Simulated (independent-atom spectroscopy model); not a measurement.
# X-ray reflectivity of LiNbO₃ / BaTiO₃ / Pt / Bi₂Se₃ / Si

Model calculation of the specular X-ray reflectivity by Parratt recursion with Névot-Croce roughness and Henke factors; no beam divergence or background; θ is the grazing angle of incidence, not 2θ. Photon energy 8047.8 eV; layers from the top.

```tsv
layer	density (g/cm³)	thickness (nm)	roughness of its top (nm)
LiNbO₃	4.55	41.7	0.68
BaTiO₃	5.19	6.48	0.85
Pt	21.21	20.8	0.53
Bi₂Se₃	6.06	42.8	0.45
Si	2.33	substrate	0.46
```

| θ (°) | log₁₀ R |
| --- | --- |
| 0.06 | -0.01 |
| 0.07 | -0.01 |
| 0.08 | -0.01 |
| 0.09 | -0.01 |
| 0.1 | -0.01 |
| 0.11 | -0.01 |
| 0.12 | -0.01 |
| 0.13 | -0.02 |
| 0.14 | -0.02 |
| 0.15 | -0.02 |
| 0.16 | -0.02 |
| 0.17 | -0.02 |
| 0.18 | -0.03 |
| 0.19 | -0.03 |
| 0.2 | -0.03 |
| 0.21 | -0.03 |
| 0.22 | -0.04 |
| 0.23 | -0.04 |
| 0.24 | -0.05 |
| 0.25 | -0.05 |
| 0.26 | -0.06 |
| 0.27 | -0.07 |
| 0.28 | -0.09 |
| 0.29 | -0.14 |
| 0.3 | -0.28 |
| 0.31 | -0.87 |
| 0.32 | -0.37 |
| 0.33 | -0.44 |
| 0.34 | -1.16 |
| 0.35 | -0.96 |
| 0.36 | -0.45 |
| 0.37 | -0.40 |
| 0.38 | -0.54 |
| 0.39 | -0.88 |
| 0.4 | -0.86 |
| 0.41 | -0.54 |
| 0.42 | -0.42 |
| 0.43 | -0.43 |
| 0.44 | -0.54 |
| 0.45 | -0.69 |
| 0.46 | -0.69 |
| 0.47 | -0.54 |
| 0.48 | -0.44 |
| 0.49 | -0.42 |
| 0.5 | -0.47 |
| 0.51 | -0.56 |
| 0.52 | -0.63 |
| 0.53 | -0.60 |
| 0.54 | -0.52 |
| 0.55 | -0.49 |

The reflectivity stays below one half from 0.31° on. Away from its ends the grid shows 5 minima deeper than 0.02 in log₁₀ R, and log₁₀ R is -0.5 at 0.55°. Above the critical angle this step would barely resolve the fastest fringes.
